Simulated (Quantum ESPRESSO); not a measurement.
SiPO3F3, input and log of a self-consistent run

Computed values, not a measurement. The program is pw.x of Quantum ESPRESSO 7.5 (plane-wave density functional theory). The cell is made up: 8 atoms on a quartz lattice with one site empty, with randomly drawn elements, strain and displacements, not relaxed. PseudoDojo standard norm-conserving files (v0.5 for PBE, v0.4.1 for LDA and PBEsol) set the functional; there is no spin polarisation, spin-orbit coupling or dispersion term, and the masses in the input are unused placeholders.

Input:

```
&control calculation='scf', pseudo_dir='./dojo.nc.sr.pbe.v0_5.standard.upf', outdir='./o', disk_io='low', tprnfor=.true., tstress=.true. /
&system ibrav=0, nat=8, ntyp=4, nbnd=30, ecutwfc=84.00895049, nosym=.true., tot_charge=0,
 occupations='smearing', smearing='fd', degauss=0.0018374661
/
&electrons conv_thr=7.350e-09, electron_maxstep=60, /
ATOMIC_SPECIES
F 1.0 F.upf
O 1.0 O.upf
P 1.0 P.upf
Si 1.0 Si.upf
CELL_PARAMETERS angstrom
4.9891 0.0 0.0
-2.4946 4.3207 0.0
0.0 0.0 5.4761
ATOMIC_POSITIONS angstrom
Si 2.3233 0.0228 3.6858
P -1.0924 1.961 1.7286
O 1.3765 1.1433 4.3342
F 3.2498 0.6338 2.4816
F 2.7205 2.5373 0.6881
O 0.2648 1.7914 1.2299
O -1.1816 3.2218 3.0293
F 0.73 3.6702 4.8763
K_POINTS automatic
5 5 4 1 1 1
```

The log is shortened where brackets say so; the opening notice, blank lines, dates and the lines on written files are dropped, and the path of the files is cut. It prints rydbergs, bohrs and kilobars, and counts compression as positive stress. With no partly filled state, the Fermi energy that it prints is only some level between the filled and the empty states on the mesh, and need not lie in the true gap.

```
     Program PWSCF v.7.5
     Parallel version (MPI & OpenMP), running on       4 processor cores
     Number of MPI processes:                 4
     Threads/MPI process:                     1
     [start-up lines left out]
     bravais-lattice index     =            0
     lattice parameter (alat)  =       9.4280  a.u.
     unit-cell volume          =     796.6073 (a.u.)^3
     number of atoms/cell      =            8
     number of atomic types    =            4
     number of electrons       =        48.00
     number of Kohn-Sham states=           30
     kinetic-energy cutoff     =      84.0090  Ry
     charge density cutoff     =     336.0358  Ry
     scf convergence threshold =      7.3E-09
     mixing beta               =       0.7000
     number of iterations used =            8  plain     mixing
     Exchange-correlation= PBE
                           (   1   4   3   4   0   0   0)
     [axes and pseudopotential details left out]
   Cartesian axes
     site n.     atom                  positions (alat units)
         1        Si     tau(   1) = (   0.4656752   0.0045700   0.7387705  )
         2        P      tau(   2) = (  -0.2189573   0.3930569   0.3464753  )
         3        O      tau(   3) = (   0.2759015   0.2291596   0.8687338  )
         4        F      tau(   4) = (   0.6513800   0.1270369   0.4974043  )
         5        F      tau(   5) = (   0.5452887   0.5085687   0.1379207  )
         6        O      tau(   6) = (   0.0530757   0.3590628   0.2465174  )
         7        O      tau(   7) = (  -0.2368363   0.6457678   0.6071837  )
         8        F      tau(   8) = (   0.1463190   0.7356437   0.9773907  )
     number of k points=    50  Fermi-Dirac smearing, width (Ry)=  0.0018
                       cart. coord. in units 2pi/alat
        k(    1) = (   0.1000000   0.1732057   0.1138835), wk =   0.0400000
        k(    2) = (   0.1000000   0.1732057   0.3416505), wk =   0.0400000
     [further k points left out]
     Dense  grid:    82897 G-vectors     FFT dimensions: (  60,  60,  64)
     Estimated max dynamical RAM per process >     167.35 MB
     Estimated total dynamical RAM >     608.67 MB
     Initial potential from superposition of free atoms
     starting charge      47.9992, renormalised to      48.0000
     Starting wfcs are   32 randomized atomic wfcs
     total cpu time spent up to now is        3.2 secs
     per-process dynamical memory:   126.8 Mb
     Self-consistent Calculation
     iteration #  1     ecut=    84.01 Ry     beta= 0.70
     Davidson diagonalization with overlap
     ethr =  1.00E-02,  avg # of iterations =  3.0
     total cpu time spent up to now is        8.5 secs
     total energy              =    -268.43092926 Ry
     estimated scf accuracy    <       2.31162251 Ry
     iteration #  2     ecut=    84.01 Ry     beta= 0.70
     Davidson diagonalization with overlap
     ethr =  4.82E-03,  avg # of iterations =  3.4
     total cpu time spent up to now is       14.1 secs
     total energy              =    -267.46167773 Ry
     estimated scf accuracy    <      10.36223307 Ry
     iteration #  3     ecut=    84.01 Ry     beta= 0.70
     Davidson diagonalization with overlap
     ethr =  4.82E-03,  avg # of iterations =  3.0
     total cpu time spent up to now is       18.5 secs
     total energy              =    -269.53664810 Ry
     estimated scf accuracy    <       0.79502234 Ry
     iteration #  4     ecut=    84.01 Ry     beta= 0.70
     Davidson diagonalization with overlap
     ethr =  1.66E-03,  avg # of iterations =  2.0
     total cpu time spent up to now is       22.2 secs
     total energy              =    -269.54394296 Ry
     estimated scf accuracy    <       0.23203313 Ry
     iteration #  5     ecut=    84.01 Ry     beta= 0.70
     Davidson diagonalization with overlap
     ethr =  4.83E-04,  avg # of iterations =  1.4
     total cpu time spent up to now is       25.6 secs
     total energy              =    -269.53138687 Ry
     estimated scf accuracy    <       0.07122951 Ry
     [iterations 6 to 9 left out]
     iteration # 10     ecut=    84.01 Ry     beta= 0.70
     Davidson diagonalization with overlap
     ethr =  8.46E-08,  avg # of iterations =  2.0
     total cpu time spent up to now is       46.8 secs
     total energy              =    -269.53904026 Ry
     estimated scf accuracy    <       0.00000422 Ry
     iteration # 11     ecut=    84.01 Ry     beta= 0.70
     Davidson diagonalization with overlap
     ethr =  8.79E-09,  avg # of iterations =  2.8
     total cpu time spent up to now is       51.0 secs
     total energy              =    -269.53904132 Ry
     estimated scf accuracy    <       0.00000240 Ry
     iteration # 12     ecut=    84.01 Ry     beta= 0.70
     Davidson diagonalization with overlap
     ethr =  5.01E-09,  avg # of iterations =  2.0
     total cpu time spent up to now is       54.7 secs
     total energy              =    -269.53904166 Ry
     estimated scf accuracy    <       0.00000004 Ry
     iteration # 13     ecut=    84.01 Ry     beta= 0.70
     Davidson diagonalization with overlap
     ethr =  7.34E-11,  avg # of iterations =  4.6
     total cpu time spent up to now is       59.3 secs
     total energy              =    -269.53904167 Ry
     estimated scf accuracy    <       0.00000008 Ry
     iteration # 14     ecut=    84.01 Ry     beta= 0.70
     Davidson diagonalization with overlap
     ethr =  7.34E-11,  avg # of iterations =  2.6
     total cpu time spent up to now is       63.0 secs
     End of self-consistent calculation
          k = 0.1000 0.1732 0.1139 ( 10361 PWs)   bands (ev):
   -27.4349 -23.0463 -21.2800 -18.3981 -17.3435 -13.5915 -12.3034  -8.2243
    -7.6936  -7.1228  -5.6482  -4.1397  -3.9890  -3.3637  -2.8348  -2.4207
    -2.1634  -1.9301  -1.3090  -0.9256  -0.6729   0.6747   2.0168   2.2694
     3.6057   6.8167   7.4458   8.0161   8.5663   9.9834
     [levels at the other k points left out]
     the Fermi energy is     2.8548 ev
!    total energy              =    -269.53904168 Ry
     estimated scf accuracy    <          7.7E-10 Ry
     smearing contrib. (-TS)   =      -0.00000000 Ry
     internal energy E=F+TS    =    -269.53904168 Ry
     The total energy is F=E-TS. E is the sum of the following terms:
     one-electron contribution =    -148.59837802 Ry
     hartree contribution      =      97.42270883 Ry
     xc contribution           =     -65.43525560 Ry
     ewald contribution        =    -152.92811689 Ry
     convergence has been achieved in  14 iterations
     Forces acting on atoms (cartesian axes, Ry/au):
     atom    1 type  4   force =    -0.17498143    0.00607052    0.25651244
     atom    2 type  3   force =     0.01615613    0.27832482   -0.00699522
     atom    3 type  2   force =     0.06469373   -0.05638775   -0.07764561
     atom    4 type  1   force =     0.05225792   -0.02093850   -0.07764184
     atom    5 type  1   force =     0.09598332   -0.06827058    0.10210491
     atom    6 type  2   force =    -0.03699638   -0.03778655    0.00607186
     atom    7 type  2   force =    -0.01611640   -0.13234204   -0.12936796
     atom    8 type  1   force =    -0.00099689    0.03133007   -0.07303859
     Total force =     0.514568     Total SCF correction =     0.000056
     Computing stress (Cartesian axis) and pressure
          total   stress  (Ry/bohr**3)                   (kbar)     P=      -31.00
  -0.00013859   0.00046379  -0.00056682          -20.39       68.23      -83.38
   0.00046379  -0.00015732  -0.00034460           68.23      -23.14      -50.69
  -0.00056682  -0.00034460  -0.00033624          -83.38      -50.69      -49.46
     init_run     :      2.54s CPU      2.65s WALL (       1 calls)
     electrons    :     59.26s CPU     59.80s WALL (       1 calls)
     forces       :      0.81s CPU      0.83s WALL (       1 calls)
     stress       :      2.70s CPU      2.70s WALL (       1 calls)
     [timing details left out]
     PWSCF        :   1m 5.93s CPU   1m 6.63s WALL
     JOB DONE.
```

In other units: free energy -3667.265 eV for the cell, pressure -3.10 GPa, largest force component 7.156 eV/Å. A rerun of this cell at 1437 eV and a 7 x 7 x 6 mesh moved values by no more than 0.003 eV in energy, 0.03 GPa in stress and 0.002 eV/Å in force.